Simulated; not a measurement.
CuNi₃N:
```xyz
5
Lattice="3.7019 0.0000 0.0000 0.0000 3.7019 0.0000 0.0000 0.0000 3.7019" Properties=species:S:1:pos:R:3 pbc="T T T"
Cu     0.0000     0.0000     0.0000
Ni     0.0000     1.8510     1.8510
Ni     1.8510     0.0000     1.8510
Ni     1.8510     1.8510     0.0000
N      1.8510     1.8510     1.8510
```
The run started spin-polarised and ended ferromagnetic.

Relaxed with r²SCAN. Special points in fractions of this cell's reciprocal vectors: Γ (0.000, 0.000, 0.000); X (0.000, 0.500, 0.000); M (0.500, 0.500, 0.000); R (0.500, 0.500, 0.500).

Q: List the band energies nearest the Fermi level at these points for r²SCAN in a plane-wave PAW code.

A: In eV from the Fermi level; about four levels below and three above (degenerate sets whole), none deeper than 8.9 eV; points with the same levels are listed once.

```csv
k,below,above
Γ ↑,-0.63 -0.63 -0.63 -0.61,2.01 5.14 5.14 5.14
X ↑,-1.08 -0.85 -0.85 -0.63,2.33 3.19 6.57 6.57
M ↑,-0.85 -0.29 -0.29 -0.08,0.45 4.87 4.87
R ↑,-0.75 -0.75 -0.75 -0.69 -0.69,1.40 1.40 1.40
Γ ↓,-0.37 -0.37 -0.37 -0.11,2.26 5.20 5.20 5.20
X ↓,-0.49 -0.37 -0.24 -0.24,2.55 3.40 6.70 6.70
M ↓,-1.20 -1.12 -0.83 -0.69,0.27 0.27 0.50
R ↓,-0.50 -0.50 -0.33 -0.33 -0.33,1.80 1.80 1.80
```

Space group Pm-3m (anti-perovskite). The workflow started from a Materials Project entry (that database holds measured and hypothetical structures alike); the Crystallography Open Database copy checked does not list it. Whether it is the stable phase at ambient conditions was not checked. Symmetry was held in the r²SCAN relaxation; its stability against distortions is not shown here. Magnetic state: ferromagnetic, the only order run, not a proven ground state. Other orbital occupations within this spin state were not tried. No Hubbard U is applied. For itinerant 3d metals, meta-GGAs of the SCAN family and hybrids are commonly reported to give too large moments.

Potentials: the earlier of the program's two PAW sets. The files were generated under PBE; for other functionals the program regenerates the frozen cores, and for LDA and PBEsol the local potential too.
